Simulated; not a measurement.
HgF:
```cif
data_F4Hg4
_chemical_formula_sum 'Hg4 F4'
_space_group_name_H-M_alt 'I4/mmm'
_space_group_IT_number 139
_space_group_name_Hall '-I 4 2'
_cell_length_a 3.89421
_cell_length_b 3.89421
_cell_length_c 10.89595
_cell_angle_alpha 90.000
_cell_angle_beta 90.000
_cell_angle_gamma 90.000
loop_
_atom_site_label
_atom_site_type_symbol
_atom_site_symmetry_multiplicity
_atom_site_Wyckoff_symbol
_atom_site_fract_x
_atom_site_fract_y
_atom_site_fract_z
_atom_site_occupancy
Hg1 Hg 4 e 0.00000 0.00000 0.11738 1
F1 F 4 e 0.00000 0.00000 0.31328 1
```
(The calculation used a cell of 4 atoms; values per cell refer to that cell.)

Relaxed with DFT-PBE with PAW potentials. Indices refer to the conventional cell of I4/mmm, a = b = 3.8942 Å, c = 10.8960 Å, α = β = γ = 90.00°.

Simulate the powder diffraction pattern (Co Kα, λ = 1.79026 Å; lines above 1 %) up to 2θ = 90°.

Simulated powder pattern, Co Kα, λ = 1.79026 Å (kinematic, ideal powder, no thermal factors, no anomalous dispersion; the 30 strongest lines at most, above 1 %, up to 2θ = 90°):

```json
[
 {"2θ (°)": "28.26", "d (Å)": "3.667", "I/Imax (%)": "100", "hkl": "(101)"},
 {"2θ (°)": "37.94", "d (Å)": "2.754", "I/Imax (%)": "59", "hkl": "(110)"},
 {"2θ (°)": "38.37", "d (Å)": "2.724", "I/Imax (%)": "23", "hkl": "(004)"},
 {"2θ (°)": "39.39", "d (Å)": "2.656", "I/Imax (%)": "23", "hkl": "(103)"},
 {"2θ (°)": "54.74", "d (Å)": "1.947", "I/Imax (%)": "21", "hkl": "(200)"},
 {"2θ (°)": "55.06", "d (Å)": "1.937", "I/Imax (%)": "34", "hkl": "(114)"},
 {"2θ (°)": "56.16", "d (Å)": "1.902", "I/Imax (%)": "29", "hkl": "(105)"},
 {"2θ (°)": "62.73", "d (Å)": "1.720", "I/Imax (%)": "24", "hkl": "(211)"},
 {"2θ (°)": "68.82", "d (Å)": "1.584", "I/Imax (%)": "18", "hkl": "(204)"},
 {"2θ (°)": "69.50", "d (Å)": "1.570", "I/Imax (%)": "9.9", "hkl": "(213)"},
 {"2θ (°)": "76.53", "d (Å)": "1.445", "I/Imax (%)": "3.0", "hkl": "(107)"},
 {"2θ (°)": "81.11", "d (Å)": "1.377", "I/Imax (%)": "7.1", "hkl": "(220)"},
 {"2θ (°)": "82.18", "d (Å)": "1.362", "I/Imax (%)": "2.2", "hkl": "(008)"},
 {"2θ (°)": "82.29", "d (Å)": "1.360", "I/Imax (%)": "20", "hkl": "(215)"},
 {"2θ (°)": "87.97", "d (Å)": "1.289", "I/Imax (%)": "5.3", "hkl": "(301)"}
]
```

The first step of the workflow began from a Materials Project structure, measured or hypothetical; the Crystallography Open Database files this formula in space group No. 139, but the cells were not matched. Whether it is the stable phase at ambient conditions was not checked. The PBE relaxation kept the symmetry of its start; its stability against distortions is not shown here. A crystal of weakly bound molecules computed without a dispersion correction: the cell and the soft elastic constants depend strongly on that. Spin–orbit coupling is left out wherever it is not named.

Potentials: the later of the program's two PAW sets.
